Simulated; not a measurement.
Data:

KRb2ScF6:
```cif
data_F6KRb2Sc
_chemical_formula_sum 'K1 Rb2 Sc1 F6'
_space_group_name_H-M_alt 'P 1'
_space_group_IT_number 1
_cell_length_a 6.38564
_cell_length_b 6.38564
_cell_length_c 6.38564
_cell_angle_alpha 120.914
_cell_angle_beta 120.914
_cell_angle_gamma 88.424
loop_
_space_group_symop_operation_xyz
  'x, y, z'
loop_
_atom_site_label
_atom_site_type_symbol
_atom_site_fract_x
_atom_site_fract_y
_atom_site_fract_z
_atom_site_occupancy
K1 K 0.50000 0.50000 0.00000 1
Rb1 Rb 0.75000 0.25000 0.50000 1
Rb2 Rb 0.25000 0.75000 0.50000 1
Sc1 Sc 0.00000 0.00000 0.00000 1
F1 F 0.72361 0.83834 0.56195 1
F2 F 0.27639 0.16166 0.43805 1
F3 F 0.83834 0.27639 0.11473 1
F4 F 0.16166 0.72361 0.88527 1
F5 F 0.22106 0.22106 0.00000 1
F6 F 0.77894 0.77894 0.00000 1
```

This is the r²SCAN-relaxed structure.

Problem. All from plane-wave PAW r²SCAN, unless another level is named. Predict the Bader charges.

Solution. K +0.89, Rb +0.91, Sc +2.23, F -0.83 to -0.82 e.

Space group I4/m. The first step of the workflow began from a Materials Project structure, measured or hypothetical; the Crystallography Open Database files this formula in space group No. 87, but the cells were not matched. Whether it is the stable phase at ambient conditions was not checked. The r²SCAN relaxation kept the symmetry of its start; its stability against distortions is not shown here. The run is not spin-polarised.

Potentials: the later of the program's two PAW sets.
